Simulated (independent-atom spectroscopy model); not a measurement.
Simulated ion backscattering from a thin film (Rutherford cross sections with L'Ecuyer screening, mean atomic weights, no energy loss or resonances); ideal resolution, and atoms about as light as the ion give no peak. Conditions: 0.1 MeV ¹H ions, scattering angle 160°.

Task: Which composition gives this spectrum?

```
energy (keV)  relative intensity
        94.0                42.5
        97.6               100.0
```

In this model the signal per atom, relative to the largest, is 0.212 for the peak at 94.0, 1.00 for the peak at 97.6.

A. DyCu₇
B. DyCu₅
C. Dy₆Cu₂₃
D. DyCu₂

Result: D. Assignments: 94.0 Cu, 97.6 Dy. Intensity over signal per atom gives Cu 42.5/0.212 ≈ 200, Dy 100.0/1.00 ≈ 100, in the ratio 2 : 1.
